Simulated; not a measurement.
**Calculated with an electronic-structure code: LaVO$_{3}$, settings compared**

Launch command:

```bash
dft run input.yaml --threads 1 --pin off --max-ram 2560MiB --backend cpu --events-out ev --progress --plain --runs-dir out
```

input.yaml:

```yaml
crystal:
  lattice:
    - [3.97040265, 0.0, 0.0]
    - [0.0, 3.97040265, 0.0]
    - [0.0, 0.0, 3.97040265]
  atoms:
    - { symbol: V, position: [0.0, 0.0, 0.0], spin: 1.5 }
    - { symbol: O, position: [0.5, 0.0, 0.0] }
    - { symbol: O, position: [0.0, 0.5, 0.0] }
    - { symbol: O, position: [0.0, 0.0, 0.5] }
    - { symbol: La, position: [0.5, 0.5, 0.5] }
kpoints:
  mp_grid: { grid: [5, 5, 5], shift: [0, 0, 0] }
magnetization:
  spin_polarized: true
scf:
  occupations: { method: fermi_dirac, width: 0.0111 }
hamiltonian:
  pseudopotentials: { kind: paw }
  xc: r2scan
basis:
  ecutwfc: 500
output:
  forces: true
  stress: true
  eigenvalues: true
```

Origin of the cell: a known structure type with other elements, at an estimated volume, so it need not be a known compound.

Output of this run (shortened):

```
SCF iter   1: F=—  HF=-10894.961599 eV  Δρ=3.07e-2  dr2=1.12e0  dr2_τ=3.92e-2  dr2_m=1.03e-1  M=1.760 μB ∫|m|=1.812 μB
SCF iter   2: F=—  HF=-10894.865064 eV  Δρ=2.93e-2  dr2=5.93e-1  dr2_τ=1.77e-2  dr2_m=1.23e-1  M=1.930 μB ∫|m|=1.969 μB  defer=20  κ⁻¹=1.0e0(r=1)
SCF iter   3: F=—  HF=-10895.128536 eV  Δρ=2.06e-2  dr2=4.26e-1  dr2_τ=8.88e-3  dr2_m=3.57e-2  M=2.000 μB ∫|m|=2.043 μB  defer=22  κ⁻¹=1.9e-2(r=2)
SCF iter   4: F=—  HF=-10895.569130 eV  Δρ=8.63e-3  dr2=1.25e-1  dr2_τ=1.85e-3  dr2_m=3.65e-3  M=2.000 μB ∫|m|=2.048 μB  defer=23  κ⁻¹=3.3e-3(r=3)
SCF iter   5: F=—  HF=-10895.675690 eV  Δρ=6.01e-3  dr2=3.33e-2  dr2_τ=8.76e-4  dr2_m=7.85e-3  M=2.000 μB ∫|m|=2.045 μB  defer=20
[… 5 lines left out …]
SCF iter  11: F=—  HF=-10895.682799 eV  Δρ=4.36e-5  dr2=2.71e-6  dr2_τ=4.25e-8  dr2_m=2.20e-8  M=2.000 μB ∫|m|=2.049 μB  defer=20  κ⁻¹=5.1e-5(r=6)
SCF iter  12: F=—  HF=-10895.682803 eV  Δρ=1.37e-5  dr2=2.87e-7  dr2_τ=6.48e-9  dr2_m=1.35e-8  M=2.000 μB ∫|m|=2.049 μB  defer=20  κ⁻¹=9.5e-6(r=7)
SCF iter  13: F=—  HF=-10895.682803 eV  Δρ=7.88e-6  dr2=8.41e-8  dr2_τ=2.33e-9  dr2_m=6.51e-10  M=2.000 μB ∫|m|=2.049 μB  defer=20  κ⁻¹=8.4e-7(r=8)
SCF iter  14: F=—  HF=-10895.682803 eV  Δρ=4.39e-6  dr2=1.44e-8  dr2_τ=4.77e-10  dr2_m=3.21e-10  M=2.000 μB ∫|m|=2.049 μB  defer=20  κ⁻¹=3.3e-7(r=8)
SCF iter  15: F=-10895.682803 eV  HF=-10895.682803 eV  Δρ=2.64e-6  dr2=7.67e-9  dr2_τ=1.20e-10  dr2_m=4.12e-10  M=2.000 μB ∫|m|=2.049 μB
SCF 1 converged in 15 iterations: F = -10895.682803 eV  dr2 = 7.67e-9
the search or the solves at the SCF's close seem to have found levels that the self-consistency loop had missed (the run counts 2). By its estimate they hold under 1e-12 electrons; where the […]
this state was not tested for a lower state beside it, because the mixer in use, unlike msr1, does not test its closes by its own steps (another_mixer; see scf.mixing.algorithm and scf.lower_state_search)
SCF converged after 15 iterations
Magnetization: 2.0000 μB (22.0000 up, 20.0000 down)
Absolute magnetization: 2.0522 μB (∫|ρ↑−ρ↓|, with the PAW one-centre terms)
Spin contamination: 0.0166 ħ² per cell (⟨S²⟩ above its minimum at these occupations)
Per-site moments (μB) at R_I (Å): [(1.449758, 0.818896), (0.008020, 0.818896), (0.008020, 0.818896), (0.008020, 0.818896), (0.055495, 1.158093)]
Free energy (F): -10895.682803 eV
Harris-Foulkes:  -10895.682803 eV  (|F-HF|=1.20e-9)
Internal energy: -10895.681074 eV  (E = F + TS)
E sigma→0 (E₀):  -10895.681938 eV
Entropy (-TS):   -0.001730 eV (-0.346 meV/atom)
Fermi energy:    13.916978 eV
--- Per-component energies (eV) ---
  E_band       = -184.407803
  E_kinetic    = 1052.629140
  E_local      = -2429.409915  (includes V_loc(G=0)·N_el)
  E_nonlocal   = 192.217170
  E_hartree    = 1000.144595
  E_xc         = -479.596900
  E_vxc        = -661.716654  (∫ρ·V_xc dr)
  E_paw        = -7039.842535  (= ΣΔE_a)
  E_vpaw       = -378.892557  (= ΣTr[D̂ρ^β])
  E_aug_tail   = 0.003341  (compensation charges beyond the density's cutoff)
  E_vtau       = 40.470669  (kinetic-family band-sum trace: ∫τ·v_τ [+ j·A + Jᵃ·Aᵃ] dr)
  E_ewald      = -3191.532879
[… 5 lines left out …]
  atom   1  V     -0.000000     0.000000     0.000000
  atom   2  O     -0.000000    -0.000000     0.000000
  atom   3  O      0.000000     0.000000     0.000000
  atom   4  O      0.000000    -0.000000     0.000000
  atom   5  La     0.000000     0.000000    -0.000000
  max |Σ_I F_I| component: 0.0 eV/Å
--- Stress (GPa, compression-positive) ---
       -9.586368       0.000000       0.000000
        0.000000      -9.586368       0.000000
        0.000000       0.000000      -9.586368
  P = ⅓ Tr σ = -9.5864 GPa (-95.864 kbar)
```

The same input was run again with these changes:

1. `scf.mixing.preconditioner` default → resta
2. `scf.eigensolver.kind` default → davidson
3. `scf.convergence.dr2_threshold` default → 1.0e-09; `kpoints.mp_grid.grid` [5, 5, 5] → [6, 6, 6]
4. `hamiltonian.hubbard` default → { sites: [{ species: V, l: d, u_eff: 20.0 }] }; `scf.max_iter` default → 80

| run | end | SCF iterations | P (GPa) | max force component (eV/Å) | gap on mesh (eV) | moment (μB) | ΔE(σ→0) (meV/atom) |
| --- | --- | --- | --- | --- | --- | --- | --- |
| base | converged | 15 | -9.59 | 0.000 | none | 2.00 | 0 |
| 1 | converged | 15 | -9.59 | 0.000 | none | 2.00 | 0.00 |
| 2 | converged | 18 | -9.59 | 0.000 | none | 2.00 | 0.00 |
| 3 | converged | 17 | -9.67 | 0.000 | none | 2.00 | -4.16 |
| 4 | converged | 35 | 21.72 | 0.000 | none | 2.00 | – |

Energies are compared only where functional, datasets, charge and starting cell are the same.

Not properties of the system: run 4 (an enormous U).

Caveats of the base run: no spin-orbit coupling, though heavy elements are present; one start, so the magnetic state may not be the lowest; the k mesh is coarse if the cell is a metal.

The base run took 10 s on 1 thread of Intel(R) Xeon(R) Platinum 8259CL CPU @ 2.50GHz (Skylake/Cascade Lake) (shared host), peak memory 0.56 GiB, from the program's own first density.
